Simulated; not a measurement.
Crystals of one structure type (Cu3Au type) and one family of elements, relaxed and computed with an electronic-structure code at the PBEsol level (PAW).

| crystal | K_Hill (GPa) | G_Hill (GPa) |
|---|---|---|
| La3In | 43.6 | 23.0 |
| YTl3 | 57.0 | ? |
| ScGa3 | 82.4 | 42.7 |
| ScAl3 | 91.9 | 75.4 |

Fit a straight line to ln G against ln K and predict the withheld value.

Least squares on the 3 shown rows: ln G = 1.38 × ln K + (-2.108), with a scatter of 17 %. For YTl3 this gives 32.2. The run itself gave 21.3, outside the scatter. But a line through three points leaves only one degree of freedom, so that scatter understates the uncertainty of a prediction, and the miss doesn't show that YTl3 is a special case.

Standing as an ambient phase not checked: La3In, Cu3Au type; YTl3, Cu3Au type; ScGa3, Cu3Au type. All cells were relaxed under the symmetry of their starts (and spin orders); stability against distortions was not tested throughout. Rows with no word on spin ran without spin polarisation. Spin–orbit coupling is left out wherever it is not named.

Potentials: the later of the program's two PAW sets.
